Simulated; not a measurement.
Problem. Each is relaxed and computed with plane-wave PAW PBEsol. Which is the only one with a gap?
(A) MgO, rock salt
(B) YbSb, rock salt
(C) CeAs, rock salt
(D) SmP, rock salt

Solution. A, MgO, rock salt. MgO: gap 4.62 eV (direct); SmP: metal; CeAs: metal; YbSb: metal. Caveat: open 4f shells can settle in a state that is not the lowest. Spin orders computed, not proven ground states: SmP, rock salt ferromagnetic; CeAs, rock salt ferromagnetic. Standing as an ambient phase not checked: SmP, rock salt; CeAs, rock salt; YbSb, rock salt. Began spin-polarised and lost the moments: YbSb, rock salt. All cells were relaxed under the symmetry of their starts (and spin orders); stability against distortions was not tested throughout. No Hubbard U is applied. Scalar-relativistic: spin–orbit coupling is off unless named, which matters more the heavier the elements.

Potentials: the later of the program's two PAW sets.
